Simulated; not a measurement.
Input:

Input:
```yaml
crystal:
  lattice:
    - [4.9933335788, 0.0, 0.0]
    - [0.0, 5.0995542424, 0.0]
    - [-4.8781756774, 0.0, 11.7751459122]
  atoms:
    - { symbol: Ge, position: [0.6173340724, 0.3982586934, 0.1688265776] }
    - { symbol: Ge, position: [0.3826659276, 0.6017413066, 0.8311734224] }
    - { symbol: Ge, position: [0.3826659276, 0.8982586934, 0.3311734224] }
    - { symbol: Ge, position: [0.6173340724, 0.1017413066, 0.6688265776] }
    - { symbol: Ge, position: [0.0, 0.0, 0.0] }
    - { symbol: Ge, position: [0.0, 0.5, 0.5] }
    - { symbol: F, position: [0.2212964352, 0.2996185987, 0.0595084017] }
    - { symbol: F, position: [0.7787035648, 0.7003814013, 0.9404915983] }
    - { symbol: F, position: [0.7787035648, 0.7996185987, 0.4404915983] }
    - { symbol: F, position: [0.2212964352, 0.2003814013, 0.5595084017] }
    - { symbol: F, position: [0.6787901847, 0.1873587772, 0.964664952] }
    - { symbol: F, position: [0.3212098153, 0.8126412228, 0.035335048] }
    - { symbol: F, position: [0.3212098153, 0.6873587772, 0.535335048] }
    - { symbol: F, position: [0.6787901847, 0.3126412228, 0.464664952] }
    - { symbol: F, position: [0.0091961844, 0.0629037093, 0.863204678] }
    - { symbol: F, position: [0.9908038156, 0.9370962907, 0.136795322] }
    - { symbol: F, position: [0.9908038156, 0.5629037093, 0.636795322] }
    - { symbol: F, position: [0.0091961844, 0.4370962907, 0.363204678] }
    - { symbol: F, position: [0.5849970196, 0.0757800568, 0.2481743158] }
    - { symbol: F, position: [0.4150029804, 0.9242199432, 0.7518256842] }
    - { symbol: F, position: [0.4150029804, 0.5757800568, 0.2518256842] }
    - { symbol: F, position: [0.5849970196, 0.4242199432, 0.7481743158] }
kpoints:
  mp_grid: { grid: [6, 6, 3] }
hamiltonian:
  xc: r2scan
  pseudopotentials: { kind: paw }
scf:
  occupations: { method: gaussian, width: 0.01 }
relax:
  f_tol: 0.01
  max_steps: 60
  cell: { stress_tol: 0.015 }
output: { eigenvalues: true }
```

Output (shortened):

```
Pseudopotential: Ge, paw, valence charge 14
Pseudopotential: F, paw, valence charge 7
Functional definition: r2SCAN
Crystal: 22 atoms, lattice volume = 299.840 Å³
Basis set: ecut = 500 eV, 7589 PW (Γ), exchange–correlation on 160×160×384 points (64 copies of the dense FFT grid, shifted against one another)
Bands: 120, of which v1, the nominal top of the filled ones, is band 98 counted from 1 (97 counted from 0)
Symmetry: 4 space group operations
Space group: P21/c (ITA 14), of the structure as read, at distance tolerance 6.7e-5 Å
k-points: 40 of 108
SCF iter   1: F=—  HF=-38779.344060 eV  |F-HF|=—  |Δ(HF+E_count)|=         —  Δρ=9.52e-3  dr2=2.10e-1  dr2_τ=6.14e-1  ethr=1.77e-3  ⟨swp⟩=6.0  Hψ=17068  notcnv=0  defer=308
preconditioner: auto → Resta (q_TF=auto, 2.542 Å⁻¹)
SCF iter   2: F=—  HF=-38779.602901 eV  |F-HF|=—  |Δ(HF+E_count)|=   2.59e-1  Δρ=4.64e-3  dr2=3.95e-2  dr2_τ=3.87e-3  ethr=1.07e-4  ⟨swp⟩=2.7  Hψ=9716  notcnv=0  defer=611
SCF iter   3: F=—  HF=-38779.602728 eV  |F-HF|=—  |Δ(HF+E_count)|=   1.73e-4  Δρ=1.54e-3  dr2=4.69e-3  dr2_τ=4.14e-4  ethr=2.01e-5  ⟨swp⟩=2.5  Hψ=6797  notcnv=0  defer=611
SCF iter   4: F=—  HF=-38779.602615 eV  |F-HF|=—  |Δ(HF+E_count)|=   1.13e-4  Δρ=2.69e-4  dr2=1.25e-4  dr2_τ=1.56e-5  ethr=2.39e-6  ⟨swp⟩=2.0  Hψ=7658  notcnv=0  defer=611
SCF iter   5: F=—  HF=-38779.602640 eV  |F-HF|=—  |Δ(HF+E_count)|=   2.53e-5  Δρ=1.25e-4  dr2=3.08e-5  dr2_τ=3.49e-6  ethr=6.40e-8  ⟨swp⟩=2.0  Hψ=7959  notcnv=0  defer=611
SCF iter   6: F=—  HF=-38779.602617 eV  |F-HF|=—  |Δ(HF+E_count)|=   2.38e-5  Δρ=2.71e-5  dr2=1.76e-6  dr2_τ=1.35e-7  ethr=1.57e-8  ⟨swp⟩=2.0  Hψ=7683  notcnv=0  defer=611
SCF iter   7: F=—  HF=-38779.602617 eV  |F-HF|=—  |Δ(HF+E_count)|=   8.21e-7  Δρ=1.10e-5  dr2=2.18e-7  dr2_τ=1.74e-8  ethr=8.99e-10  ⟨swp⟩=2.0  Hψ=7949  notcnv=0  defer=611
SCF iter   8: F=-38779.602617 eV  HF=-38779.602617 eV  |F-HF|=2.16e-9  |Δ(HF+E_count)|=   2.19e-8  Δρ=3.51e-6  dr2=2.86e-8  dr2_τ=1.39e-9  ethr=5.10e-11  ⟨swp⟩=11.1  Hψ=21590  notcnv=0
SCF 1 converged in 8 iterations: F = -38779.602617 eV  dr2 = 2.86e-8
relax step   1: F+E_penalty+E_count = -38779.60261740 eV  Δ(F+E_penalty+E_count) = +0.000e0 eV  max|allowed force component| = 3.801e-3 eV/Å  Δτ_max = 0.0000 Å  P = -0.012 GPa  Ω = 299.840 Å³  (8 SCF iters, dr2 threshold 1.00e-7 eV, accepted)
Crystal: 22 atoms, lattice volume = 299.697 Å³
Basis set: ecut = 500 eV, 7583 PW (Γ), exchange–correlation on 160×160×384 points (64 copies of the dense FFT grid, shifted against one another)
iter 1 solved again at ethr=1.02e-8 eV; its pass at ethr=3.10e-3 eV (dr2=2.00e-5 eV) is discarded
SCF iter   1: F=—  HF=-38779.602718 eV  |F-HF|=—  |Δ(HF+E_count)|=         —  Δρ=1.19e-4  dr2=1.95e-5  dr2_τ=1.46e-4  ethr=1.02e-8  ⟨swp⟩=2.0  Hψ=18041  notcnv=0
preconditioner: auto → Resta (q_TF=auto, 2.542 Å⁻¹)
SCF iter   2: F=—  HF=-38779.602780 eV  |F-HF|=—  |Δ(HF+E_count)|=   6.13e-5  Δρ=5.49e-5  dr2=3.59e-6  dr2_τ=2.61e-7  ethr=9.96e-9  ⟨swp⟩=2.0  Hψ=8998  notcnv=0
SCF iter   3: F=—  HF=-38779.602754 eV  |F-HF|=—  |Δ(HF+E_count)|=   2.62e-5  Δρ=1.40e-5  dr2=2.95e-7  dr2_τ=4.61e-8  ethr=1.83e-9  ⟨swp⟩=2.0  Hψ=8551  notcnv=0
SCF iter   4: F=—  HF=-38779.602754 eV  |F-HF|=—  |Δ(HF+E_count)|=   3.91e-8  Δρ=3.98e-6  dr2=3.20e-8  dr2_τ=2.47e-9  ethr=1.51e-10  ⟨swp⟩=2.0  Hψ=8240  notcnv=0
SCF iter   5: F=—  HF=-38779.602754 eV  |F-HF|=—  |Δ(HF+E_count)|=   2.42e-8  Δρ=1.14e-6  dr2=3.42e-9  dr2_τ=3.55e-10  ethr=1.63e-11  ⟨swp⟩=2.0  Hψ=7636  notcnv=0
SCF iter   6: F=-38779.602754 eV  HF=-38779.602754 eV  |F-HF|=1.38e-10  |Δ(HF+E_count)|=   1.36e-9  Δρ=4.89e-7  dr2=4.78e-10  dr2_τ=3.87e-11  ethr=1.00e-12  ⟨swp⟩=4.0  Hψ=14968  notcnv=0
SCF 2 converged in 6 iterations: F = -38779.602754 eV  dr2 = 4.78e-10
relax step   2: F+E_penalty+E_count = -38779.60275364 eV  Δ(F+E_penalty+E_count) = -1.362e-4 eV  max|allowed force component| = 3.487e-3 eV/Å  Δτ_max = 0.0006 Å  P = -0.001 GPa  Ω = 299.697 Å³  energy of the carried Pulay correction = +1.265e-4 eV  (6 SCF …
Crystal: 22 atoms, lattice volume = 299.697 Å³
iter 1 solved again at ethr=5.46e-8 eV; its pass at ethr=3.10e-3 eV (dr2=1.07e-4 eV) is discarded
SCF iter   1: F=—  HF=-38779.602640 eV  |F-HF|=—  |Δ(HF+E_count)|=         —  Δρ=2.55e-6  dr2=2.68e-9  dr2_τ=6.87e-9  ethr=5.46e-8  ⟨swp⟩=4.3  Hψ=30656  notcnv=0
preconditioner: auto → Resta (q_TF=auto, 2.542 Å⁻¹)
SCF iter   2: F=—  HF=-38779.602618 eV  |F-HF|=—  |Δ(HF+E_count)|=   2.27e-5  Δρ=1.19e-6  dr2=5.98e-10  dr2_τ=7.98e-10  ethr=1.37e-12  ⟨swp⟩=3.2  Hψ=12162  notcnv=0
SCF iter   3: F=—  HF=-38779.602618 eV  |F-HF|=—  |Δ(HF+E_count)|=   1.19e-9  Δρ=4.00e-7  dr2=1.78e-10  dr2_τ=7.97e-11  ethr=1.00e-12  ⟨swp⟩=3.0  Hψ=9154  notcnv=0
SCF iter   4: F=-38779.602618 eV  HF=-38779.602618 eV  |F-HF|=2.18e-11  |Δ(HF+E_count)|=  4.37e-11  Δρ=1.03e-7  dr2=1.22e-11  dr2_τ=8.23e-12  ethr=1.00e-12  ⟨swp⟩=4.4  Hψ=20281  notcnv=0
SCF 3 converged in 4 iterations: F = -38779.602618 eV  dr2 = 1.22e-11
relax step   3: F+E_penalty+E_count = -38779.60261784 eV  Δ(F+E_penalty+E_count) = +1.358e-4 eV  max|allowed force component| = 3.490e-3 eV/Å  Δτ_max = 0.0000 Å  P = -0.001 GPa  Ω = 299.697 Å³  stress off target by 5.19e-3 GPa  SCF on the basis re-selected at …
basis re-selected at this cell: Δ(F+E_penalty+E_count) = +1.358e-4 eV, ΔP = +0.000 GPa vs the last step
the relaxation is at rest under the 4 symmetry operations that the run kept from its start: a minimum is not shown …
SCF converged after 4 iterations
Stability not checked: this state was not tested for a lower state beside it, because too few of the mixer's solves of this state at the end of the SCF gave a …
Free energy (F): -38779.602618 eV
Harris-Foulkes:  -38779.602618 eV  (|F-HF|=2.18e-11)
Internal energy: -38779.602618 eV  (E = F + TS)
E sigma→0 (E₀):  -38779.602618 eV
Fermi energy:    5.288995 eV
--- Per-component energies (eV) ---
  E_band       = -2037.347104
  E_kinetic    = 3983.695446
  E_local      = -26076.958122  (includes V_loc(G=0)·N_el)
  E_nonlocal   = 3681.141532
  E_hartree    = 10756.704844
  E_xc         = -1671.762857
  E_vxc        = -2250.465871  (∫ρ·V_xc dr)
  E_paw        = -15446.664181  (= ΣΔE_a)
  E_vpaw       = -3046.440341  (= ΣTr[D̂ρ^β])
  E_aug_tail   = 0.016904  (compensation charges beyond the density's cutoff)
  E_vtau       = 158.253407  (kinetic-family band-sum trace: ∫τ·v_τ [+ j·A + Jᵃ·Aᵃ] dr)
  E_ewald      = -13998.759324
  E_core_change = -7.016859  (= ΣΔE_core)
  E_smearing   =  0.000000  (= −TS)
  E_closure    =  0.000000  (closes the sum)
  Σ components = -38779.602618   (vs F -38779.602618, Δ=0.00e0)
  [band-id]    e_kinetic+e_local+e_nonlocal+2·e_hartree+e_vxc+e_vpaw+e_augmentation_tail+e_vtau = -2037.347359   (vs E_band -2037.347104, Δ=-2.55e-4)
--- Forces (eV/Å), atoms counted from 1 ---
  atom   1  Ge     0.00267200    -0.00055615     0.00121541
  atom   2  Ge    -0.00267200     0.00055615    -0.00121541
  atom   3  Ge    -0.00267200    -0.00055615    -0.00121541
  atom   4  Ge     0.00267200     0.00055615     0.00121541
  atom   5  Ge     0.00000000     0.00000000     0.00000000
  atom   6  Ge     0.00000000     0.00000000     0.00000000
  atom   7  F     -0.00349029    -0.00192611    -0.00178147
  atom   8  F      0.00349029     0.00192611     0.00178147
  atom   9  F      0.00349029    -0.00192611     0.00178147
  atom  10  F     -0.00349029     0.00192611    -0.00178147
  atom  11  F     -0.00009888     0.00034141     0.00006859
  atom  12  F      0.00009888    -0.00034141    -0.00006859
  atom  13  F      0.00009888     0.00034141    -0.00006859
  atom  14  F     -0.00009888    -0.00034141     0.00006859
  atom  15  F     -0.00077118    -0.00041018     0.00119601
  atom  16  F      0.00077118     0.00041018    -0.00119601
  atom  17  F      0.00077118    -0.00041018    -0.00119601
  atom  18  F     -0.00077118     0.00041018     0.00119601
  atom  19  F      0.00054563     0.00109191    -0.00064130
  atom  20  F     -0.00054563    -0.00109191     0.00064130
  atom  21  F     -0.00054563     0.00109191     0.00064130
  atom  22  F      0.00054563    -0.00109191    -0.00064130
  max |Σ_I F_I| component: 1.19e-18 eV/Å
--- Stress (GPa, compression-positive) ---
        0.003316       0.000000       0.003468
        0.000000      -0.003868       0.000000
        0.003468       0.000000      -0.001223
  P = ⅓ Tr σ = -0.0006 GPa (-0.006 kbar)
--- Band table (eV; the first three rows and the last of 40) ---
  k-point 0: bands = ["-22.5207", "-22.5148", "-22.4509", "-22.4500", "-21.8343", "-21.8011", "-21.7994", "-21.7520", "-21.7068", "-21.6805", "-21.5204", "-21.5069", "-21.4739", "-21.4736", "-21.4579", "-21.4578", "-21.3734", "-21.3734", "-20.8994", …
  k-point 1: bands = ["-22.5192", "-22.5162", "-22.4508", "-22.4503", "-21.8195", "-21.8023", "-21.7982", "-21.7771", "-21.6966", "-21.6852", "-21.5147", "-21.5076", "-21.4738", "-21.4737", "-21.4579", "-21.4578", "-21.3734", "-21.3734", "-20.8995", …
  k-point 2: bands = ["-22.5210", "-22.5165", "-22.4509", "-22.4508", "-21.8214", "-21.7993", "-21.7968", "-21.7558", "-21.6928", "-21.6821", "-21.5255", "-21.5082", "-21.4731", "-21.4730", "-21.4574", "-21.4574", "-21.3733", "-21.3732", "-20.8946", …
  k-point 39: bands = ["-22.5319", "-22.5319", "-22.4476", "-22.4476", "-21.7876", "-21.7876", "-21.7772", "-21.7772", "-21.6037", "-21.6037", "-21.5479", "-21.5479", "-21.4700", "-21.4700", "-21.4569", "-21.4569", "-21.3731", "-21.3731", "-20.8789", …
--- Relaxed structure (2 steps of the walk, 2 accepted, 1 SCFs on fresh bases) ---
  F+E_penalty+E_count = -38779.60261784 eV   max|allowed force component| = 3.490e-3 eV/Å   (the final SCF, on the basis selected at the relaxed cell)
  cell:  # Å, volume = 299.6970 Å³
    - [4.9918990925171665, 0.0, 0.0003189735154062211]
    - [0.0, 5.099185879835961, 1.0673776524772018e-19]
    - [-4.876022078884937, 2.810597232484194e-19, 11.773464920307037]
  atoms:
    - { symbol: Ge, position: [0.6174320950902908, 0.3982986481169483, 0.16881308032638398] }
    - { symbol: Ge, position: [0.38256790490970904, 0.6017013518830518, 0.8311869196736162] }
    - { symbol: Ge, position: [0.38256790490970916, 0.8982986481169483, 0.3311869196736161] }
    - { symbol: Ge, position: [0.617432095090291, 0.10170135188305184, 0.668813080326384] }
    - { symbol: Ge, position: [0.0, 0.0, 5.739718509874451e-42] }
    - { symbol: Ge, position: [0.0, 0.5000000000000001, 0.5000000000000001] }
    - { symbol: F, position: [0.22127073846171727, 0.299657553626397, 0.0595123087003608] }
    - { symbol: F, position: [0.7787292615382828, 0.7003424463736031, 0.9404876912996394] }
    - { symbol: F, position: [0.7787292615382826, 0.7996575536263973, 0.4404876912996392] }
    - { symbol: F, position: [0.2212707384617172, 0.20034244637360302, 0.559512308700361] }
    - { symbol: F, position: [0.6786957025455875, 0.18734222157750852, 0.9646579490952055] }
    - { symbol: F, position: [0.32130429745441236, 0.8126577784224915, 0.03534205090479457] }
    - { symbol: F, position: [0.32130429745441225, 0.6873422215775087, 0.5353420509047946] }
    - { symbol: F, position: [0.6786957025455878, 0.3126577784224915, 0.4646579490952055] }
    - { symbol: F, position: [0.009260396130950754, 0.0628997086284551, 0.8631935013114906] }
    - { symbol: F, position: [0.990739603869049, 0.937100291371545, 0.13680649868850944] }
    - { symbol: F, position: [0.990739603869049, 0.5628997086284552, 0.6368064986885095] }
    - { symbol: F, position: [0.009260396130950865, 0.437100291371545, 0.36319350131149064] }
    - { symbol: F, position: [0.58500413808086, 0.07582215855164276, 0.24817369425930266] }
    - { symbol: F, position: [0.41499586191914006, 0.9241778414483574, 0.7518263057406975] }
    - { symbol: F, position: [0.41499586191913995, 0.5758221585516428, 0.2518263057406974] }
    - { symbol: F, position: [0.5850041380808599, 0.4241778414483573, 0.7481736942593028] }
```

Cost: about 6 core-minutes (a rough figure) on shared cores.

Space group P2_1/c. The workflow started from a Materials Project entry (that database holds measured and hypothetical structures alike); the Crystallography Open Database copy checked does not list it. Whether it is the stable phase at ambient conditions was not checked. The r²SCAN relaxation kept the symmetry of its start; its stability against distortions is not shown here. A crystal of weakly bound layers computed without a dispersion correction: the cell and the soft elastic constants depend strongly on that. Scalar-relativistic: spin–orbit coupling is off unless named, which matters more the heavier the elements.

Potentials: the later of the program's two PAW sets.

The program is a plane-wave DFT code.
